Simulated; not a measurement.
Input:

TaAs2:
```cif
data_As8Ta4
_chemical_formula_sum 'Ta4 As8'
_space_group_name_H-M_alt 'C2/m'
_space_group_IT_number 12
_space_group_name_Hall '-C 2y'
_cell_length_a 9.43576
_cell_length_b 3.41983
_cell_length_c 7.83881
_cell_angle_alpha 90.000
_cell_angle_beta 119.703
_cell_angle_gamma 90.000
loop_
_space_group_symop_operation_xyz
  'x, y, z'
  '-x, -y, -z'
  '-x, y, -z'
  'x, -y, z'
  'x+1/2, y+1/2, z'
  '-x+1/2, -y+1/2, -z'
  '-x+1/2, y+1/2, -z'
  'x+1/2, -y+1/2, z'
loop_
_atom_site_label
_atom_site_type_symbol
_atom_site_symmetry_multiplicity
_atom_site_Wyckoff_symbol
_atom_site_fract_x
_atom_site_fract_y
_atom_site_fract_z
_atom_site_occupancy
Ta1 Ta 4 i 0.15697 0.00000 0.19543 1
As1 As 4 i 0.14044 0.00000 0.52756 1
As2 As 4 i 0.40554 0.00000 0.10742 1
```
(The calculation used a cell of 6 atoms; values per cell refer to that cell.)

This is the PBE-relaxed structure.

All from PBE (plane waves, PAW), unless another level is named. Estimate the electronic character.

metallic (no gap).

What about the density of states at the Fermi level?

0.07 states/eV per atom (mean over ±0.08 eV).

What about the formation energy from the elements (no fitted shifts)?

-0.47 eV/atom.

The workflow started from a Materials Project entry (that database holds measured and hypothetical structures alike); the Crystallography Open Database copy checked does not list it. Whether it is the stable phase at ambient conditions was not checked. The cell was relaxed with PBE under the symmetry of its start; whether a distortion lowers the energy is not shown. No spin polarisation was allowed. The references are the lowest solids computed at this level, not always the standard phases. Spin–orbit coupling is left out wherever it is not named.

Potentials: the earlier of the program's two PAW sets.
